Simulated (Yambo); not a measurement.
Yambo run on CsICl2 (space group R-3m, No. 166). The wavefunctions come from this Quantum ESPRESSO step (PBEsol, PseudoDojo standard norm-conserving files, scalar-relativistic):

```
&CONTROL
  calculation = 'nscf'
  pseudo_dir = './pseudo'
  outdir = './out'
/
&SYSTEM
  ibrav = 0
  nat = 4
  ntyp = 3
  ecutwfc = 70.0
  ecutrho = 280.0
  occupations = 'fixed'
  force_symmorphic = .true.
  nbnd = 258
/
&ELECTRONS
  conv_thr = 4e-09
  diago_full_acc = .true.
  diago_thr_init = 1e-08
/
ATOMIC_SPECIES
Cl 35.4500 Cl.upf
I 126.9045 I.upf
Cs 132.9055 Cs.upf
CELL_PARAMETERS angstrom
  3.105687189893   1.793069335103   4.101974893000
 -3.105687189893   1.793069335103   4.101974893000
 -0.000000000000  -3.586138670207   4.101974893000
ATOMIC_POSITIONS crystal
Cl   0.706319174200   0.706319174200   0.706319174200
Cl   0.293680825800   0.293680825800   0.293680825800
I   0.500000000000   0.500000000000   0.500000000000
Cs   0.000000000000  -0.000000000000   0.000000000000
K_POINTS automatic
2 2 2 0 0 0
```

Yambo input:

```
rim_cut
gw0
dyson
el_el_corr
HF_and_locXC
ppa
em1d
RandQpts= 1000000
RandGvec= 1 Ry
EXXRLvcs= 70 Ry
VXCRLvcs= 280 Ry
Chimod= "HARTREE"
% BndsRnXp
 1 | 257 |
%
NGsBlkXp= 8 Ry
% LongDrXp
 1.0 | 1.0 | 1.0 |
%
PPAPntXp= 27.2114 eV
% GbndRnge
 1 | 257 |
%
GTermKind= "BG"
DysSolver= "n"
ExtendOut
% QPkrange
 1 | 1 | 15 | 16 |
 2 | 2 | 15 | 16 |
 3 | 3 | 15 | 16 |
 4 | 4 | 15 | 16 |
%
```

k points by index: 1 = Γ, 2 = L, 3 = F, 4 = Z.

Resulting energies as the program prints them:

```
#    K-point    Band    Eo [eV]    E [eV]    E-Eo [eV]    Vxc [eV]    Vnlxc [eV]    Sc|Eo [eV]    Sc|E [eV]    dSc/dw|Eo [eV]    Re(Z)    Im(Z)
#
    1    15    -0.993364    -2.535877    -1.542513    -12.19487    -16.02540    1.911105    2.288016    -6.648570    0.803643    -0.001304
    1    16    2.691485    3.637156    0.945671    -13.13742    -9.175634    -2.787008    -3.016116    -6.592138    0.804986    -0.909025E-3
    2    15    -0.269579    -1.733473    -1.463894    -12.46001    -15.93329    1.658438    2.009386    -6.522965    0.806634    -0.001516
    2    16    2.332479    3.214419    0.881940    -12.42269    -8.600472    -2.734384    -2.940277    -6.352070    0.810742    -0.001275
    3    15    0.000000    -1.460328    -1.460328    -12.57359    -16.00561    1.623644    1.971693    -6.484963    0.807545    -0.001377
    3    16    2.484057    3.401411    0.917354    -12.87053    -8.977731    -2.756167    -2.975442    -6.503766    0.807095    -0.001289
    4    15    -0.138548    -1.608367    -1.469818    -12.43263    -15.89183    1.639050    1.989384    -6.485345    0.807535    -0.001482
    4    16    2.356564    3.270473    0.913909    -12.69178    -8.804223    -2.756866    -2.973649    -6.454075    0.808286    -0.001288
```
(The two width columns are left out.) Convergence of these settings isn't established.

Spin-orbit coupling is not included.

Geometry relaxed with PBEsol.
